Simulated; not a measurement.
**Mn$_{3}$ZnN: computed property card**

Mn3ZnN:
```cif
data_Mn3NZn
_chemical_formula_sum 'Mn3 Zn1 N1'
_space_group_name_H-M_alt 'P 1'
_space_group_IT_number 1
_cell_length_a 3.72687
_cell_length_b 3.72687
_cell_length_c 3.72687
_cell_angle_alpha 90.000
_cell_angle_beta 90.000
_cell_angle_gamma 90.000
loop_
_space_group_symop_operation_xyz
  'x, y, z'
loop_
_atom_site_label
_atom_site_type_symbol
_atom_site_fract_x
_atom_site_fract_y
_atom_site_fract_z
_atom_site_occupancy
Mn1 Mn 0.50000 0.00000 0.50000 1
Mn2 Mn 0.00000 0.50000 0.50000 1
Mn3 Mn 0.50000 0.50000 0.00000 1
Zn1 Zn 0.00000 0.00000 0.00000 1
N1 N 0.50000 0.50000 0.50000 1
```
The run is spin-polarised; directions of the spins, atom by atom: ↑ ↑ ↑ 0 0.

Space group Pm-3m (No. 221), anti-perovskite; conventional cell a = 3.7269 Å, b = 3.7269 Å, c = 3.7269 Å, α = 90.00°, β = 90.00°, γ = 90.00°.

Method: PBEsol (plane waves, PAW). Geometry: relaxed at this level of theory. Other levels are named where they apply.

**Cell and energy**

```json
{
 "volume_per_atom": "10.35 Å³",
 "density": "7.83 g/cm³",
 "Formation energy from the elements (no fitted shifts)": "-0.25 eV/atom"
}
```

**Electronic structure**

```json
{
 "electronic_character": "metallic (no gap)",
 "Density of states at the Fermi level": "0.71 states/eV per atom (mean over ±0.08 eV)"
}
```

**Magnetism**

```json
{
 "magnetic_order": "ferromagnetic",
 "net_moment": "0.76 μB per atom"
}
```

**Mechanics**

```json
{
 "Bulk modulus (Birch–Murnaghan fit)": "240 GPa",
 "Pressure derivative B′": "4.8",
 "mechanical_stability": "stable (all eigenvalues of C positive)",
 "hill_bulk_and_shear_moduli": "236 and 138 GPa",
 "Young's modulus": "346 GPa",
 "Poisson's ratio": "0.26",
 "debye_temperature_from_the_elastic_constants": "637 K"
}
```

The first step of the workflow began from a Materials Project structure, measured or hypothetical; the Crystallography Open Database files this formula in space group No. 221, but the cells were not matched. Its standing as an ambient phase is unchecked. Symmetry was held in the PBEsol relaxation; whether a distortion lowers the energy is not shown. Spin order of the final state: ferromagnetic, chosen from 4 collinear starts compared on coarse meshes (ties went to the first, and starts can fall back to one state), not a proven ground state. No Hubbard U is applied. As this level gives no gap, shear constants depend on the k-mesh and smearing (Fermi–Dirac, 0.1 eV here). Point labels and valley counts follow the cell and symmetry of the run, lower than the named group. The references are the lowest solids computed at this level, not always the standard phases (solids in place of the gases).

Potentials: the later of the program's two PAW sets.
